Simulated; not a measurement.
Here is the system:

ZrGeTe:
```cif
data_Ge2Te2Zr2
_chemical_formula_sum 'Zr2 Ge2 Te2'
_space_group_name_H-M_alt 'P 1'
_space_group_IT_number 1
_cell_length_a 3.78225
_cell_length_b 3.78225
_cell_length_c 9.82722
_cell_angle_alpha 90.000
_cell_angle_beta 90.000
_cell_angle_gamma 90.000
loop_
_space_group_symop_operation_xyz
  'x, y, z'
loop_
_atom_site_label
_atom_site_type_symbol
_atom_site_fract_x
_atom_site_fract_y
_atom_site_fract_z
_atom_site_occupancy
Zr1 Zr 0.50000 0.00000 0.22089 1
Zr2 Zr 0.00000 0.50000 0.77911 1
Ge1 Ge 0.00000 0.00000 0.00000 1
Ge2 Ge 0.50000 0.50000 0.00000 1
Te1 Te 0.50000 0.00000 0.64774 1
Te2 Te 0.00000 0.50000 0.35226 1
```

This is the PBE-relaxed structure.

Problem. All from PBE in a plane-wave PAW code, unless another level is named. Estimate the electronic character.

Solution. metallic (no gap).

Problem. Give the formation energy from the elements (no fitted shifts).

Solution. -0.80 eV/atom.

Problem. What about the density of states at the Fermi level?

Solution. 0.15 states/eV per atom (mean over ±0.08 eV).

Space group P4/nmm. The first step of the workflow began from a Materials Project structure, measured or hypothetical; the Crystallography Open Database files this formula in space group No. 129, but the cells were not matched. Its standing as an ambient phase is unchecked. Symmetry was held in the PBE relaxation; its stability against distortions is not shown here. The run is not spin-polarised. A crystal of weakly bound layers computed without a dispersion correction: the cell and the soft elastic constants depend strongly on that. The references are the lowest solids computed at this level, not always the standard phases. Scalar-relativistic: spin–orbit coupling is off unless named, which matters more the heavier the elements.

Potentials: the later of the program's two PAW sets.
